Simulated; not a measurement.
Computed with an electronic-structure code (plane waves, PAW, 420 eV cutoff): PBEsol, scalar-relativistic, no spin polarisation, Γ-centred 10×10×8 mesh, 0.05 eV Gaussian smearing. The datasets are the program's generated set soft_2.

A crystal of composition XIn, relaxed at this level of theory, gives this pattern between 10° and 80°.

Cu Kα1 powder pattern (kinematic, no thermal factors).
```csv
2θ (°),relative intensity
19.18,8
25.93,8
32.45,100
36.99,35
38.92,15
41.99,5
47.36,4
53.31,13
54.78,23
57.19,2
60.21,2
63.81,29
66.43,13
67.95,12
72.59,1
74.05,2
78.76,4
```

Question: Which lattice and cell does the pattern come from?

Answer: Tetragonal, space group P4/mmm (No. 123), a = 3.434 Å, b = 3.434 Å, c = 4.624 Å, α = 90.00°, β = 90.00°, γ = 90.00°. The line positions fix the lattice at most, not the space group, and lines under 1 % of the strongest aren't listed; this is the group of the computed cell.

The calculation on XIn, where X is one element, gave:

```json
{
  "Band gap": "zero (metallic)",
  "Density of states at the Fermi level": "1.2 states/(eV·atom)",
  "f electrons (orthogonalised atomic orbitals)": "X 0.48",
  "Formation energy from the elements (0 K, uncorrected)": "-0.31 eV/atom",
  "Bulk modulus (Birch–Murnaghan)": "77 GPa",
  "Pressure derivative B0′": "3.9"
}
```

Sites: X on 1a, In on 1d.

Question: Which element is X?
A. Ac
B. Pa
C. Th
D. Ra

Answer: C. X is Th, so the compound is ThIn.

The start was a prototype's sites filled with these elements. The Crystallography Open Database lists the compound in space group Pbcm, so this is a trial structure.

Scalar-relativistic only: spin–orbit splittings of the heavy atoms' levels are missing.

Wall time of the runs with 2 atoms in the input, where recorded: PBEsol single point, 4.7 s; PBEsol fixed-volume relaxation (4 runs), 4.1 to 5.8 s each. They ran on 4 threads (processor not recorded). Each time covers all that its run computed. The program was a development build.
